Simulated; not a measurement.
## CmAg, relaxed from a CuAu-type start to space group Pm-3m (read at 0.02 Å)

Method: PBE, scalar-relativistic; collinear spin; PAW, 420 eV, Γ-centred 10×10×5 mesh, 0.05 eV Gaussian smearing. The datasets are the program's generated set soft_2.

```xyz
4
Lattice="3.7043 0.0000 0.0000 0.0000 3.7043 3.7000 0.0000 0.0000 7.3999" Properties=species:S:1:pos:R:3 pbc="T T T"
Cm    0.0000    0.0000    0.0000
Ag    1.8521    1.8521    1.8500
Cm    0.0000    0.0000    3.7000
Ag    1.8521    1.8521    5.5500
```

This is a trial structure made by placing the elements on a prototype's sites, so it needn't be the stable form.

Magnetic state: antiferromagnetic, site spin moments Cm 6.85, -6.85 μB.

Which orbitals carry the states at the Fermi level, and how many states are there?

Within 0.1 eV of it: Cm 6d 52 %, Cm 5f 34 % (shares among the projected shells; no valence p shell of Cm is among them). The density of states at the Fermi level is about 2.6 states/eV per cell, averaged over 0.3 eV.

Density of states (tetrahedra, averaged over 0.3 eV; states/eV per cell of 4 atoms; energy in eV from the Fermi level; projections on Löwdin-orthogonalised atomic orbitals, summed over sites):

```
    E  total  Cm 5f up  Cm 5f down  Ag 4d up  Ag 4d down  Cm 6d up
-5.80    0.4       0.0         0.0       0.0         0.0       0.0
-5.50    1.4       0.0         0.0       0.4         0.4       0.0
-5.20   17.4       0.2         0.2       7.3         7.3       0.6
-4.90   28.9       0.3         0.3      13.3        13.3       0.6
-4.60   15.8       0.2         0.2       7.3         7.3       0.2
-4.30    5.1       0.0         0.0       2.2         2.2       0.1
-4.00    0.9       0.0         0.0       0.1         0.1       0.1
-3.70    1.4       0.2         0.2       0.1         0.1       0.1
-3.40   20.2       9.2         9.2       0.2         0.2       0.3
-3.10   27.2      12.7        12.7       0.5         0.5       0.1
-2.80    1.9       0.3         0.3       0.1         0.1       0.2
-2.50    2.9       0.1         0.1       0.2         0.2       0.6
-2.20    2.3       0.1         0.1       0.1         0.1       0.6
-1.90    1.0       0.0         0.0       0.0         0.0       0.2
-1.60    0.8       0.0         0.0       0.0         0.0       0.2
-1.30    1.3       0.0         0.0       0.0         0.0       0.3
-1.00    2.2       0.1         0.1       0.1         0.1       0.7
-0.70    3.2       0.1         0.1       0.1         0.1       1.0
-0.40    3.4       0.2         0.2       0.1         0.1       1.0
-0.10    2.6       0.3         0.3       0.1         0.1       0.7
 0.20    4.2       1.0         1.0       0.1         0.1       0.8
 0.50   27.5      11.6        11.6       0.2         0.2       1.7
 0.80   20.4       8.0         8.0       0.1         0.1       1.8
 1.10    4.9       0.8         0.8       0.1         0.1       1.4
 1.40    2.4       0.2         0.2       0.0         0.0       0.7
 1.70    2.2       0.1         0.1       0.0         0.0       0.7
 2.00    4.6       0.2         0.2       0.1         0.1       1.7
 2.30    3.1       0.1         0.1       0.0         0.0       1.2
 2.60    3.4       0.1         0.1       0.0         0.0       1.3
 2.90    3.2       0.1         0.1       0.0         0.0       1.2
 3.20    3.1       0.0         0.0       0.0         0.0       1.1
 3.50    3.1       0.0         0.0       0.0         0.0       1.0
 3.80    2.8       0.0         0.0       0.0         0.0       1.0
 4.10    3.3       0.0         0.0       0.1         0.1       1.2
 4.40    3.1       0.0         0.0       0.0         0.0       1.1
 4.70    3.2       0.0         0.0       0.0         0.0       1.1
 5.00    2.5       0.0         0.0       0.0         0.0       0.9
```

Without a U the 5f levels of Cm lie too near the Fermi level, so their share of the states there, and what hangs on it, is overstated. Scalar-relativistic only: spin–orbit splittings of the heavy atoms' levels are missing. The run wasn't fully tested for a lower electronic state. Site moments are of spin, integrated over atomic spheres.

Time and hardware: the run behind this (4 atoms in its input, 2 SCF iterations) took 4.8 min of wall time on 2 threads (processor not recorded). The program was a development build.
